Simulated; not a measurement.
Crystals of one structure type (fluorite or antifluorite type), relaxed and computed with PBE (plane waves, PAW).

| crystal | a (Å) | ΔH_f (eV/atom) | B₀ by P(V) fit (GPa) | spin order and moments (μB) |
|---|---|---|---|---|
| TiGe2 | 6.180 | 0.07 | 77.5 | not spin-polarised |
| VGe2 | 6.052 | 0.26 | 82.9 | ferromagnetic; net 0.74 per atom; largest site about 2.3 |
| CrGe2 | 6.008 | 0.24 | 79.4 | ferromagnetic; net 1.07 per atom; largest site about 3.3 |
| MnGe2 | 5.870 | 0.13 | 85.0 | ferromagnetic; net 0.78 per atom; largest site about 2.5 |
| Ge2Mo | 6.097 | 0.47 | 111 | not spin-polarised |
| Ge2Pd | 6.077 | -0.21 | 99.5 | not spin-polarised |
| Ge2W | ? | ? | ? | not spin-polarised |

**Question.** Some entries are withheld; supply them.

**Answer.** 
- Ge2W, a (Å): 6.130
- Ge2W, ΔH_f (eV/atom): 0.70
- Ge2W, B₀ by P(V) fit (GPa): 117

Spin orders computed, not proven ground states: VGe2, fluorite or antifluorite type ferromagnetic; CrGe2, fluorite or antifluorite type ferromagnetic; MnGe2, fluorite or antifluorite type ferromagnetic. Constructed cells (a structure type filled with these elements, in neither database checked): TiGe2, fluorite or antifluorite type; VGe2, fluorite or antifluorite type; CrGe2, fluorite or antifluorite type; MnGe2, fluorite or antifluorite type; Ge2Mo, fluorite or antifluorite type; Ge2Pd, fluorite or antifluorite type; Ge2W, fluorite or antifluorite type. All cells were relaxed under the symmetry of their starts (and spin orders); stability against distortions was not tested throughout. Rows with no word on spin ran without spin polarisation. Spin–orbit coupling is left out wherever it is not named.

Potentials: the later of the program's two PAW sets.

Formation energies count from the lowest solids of the elements computed at the same level, not from gases.
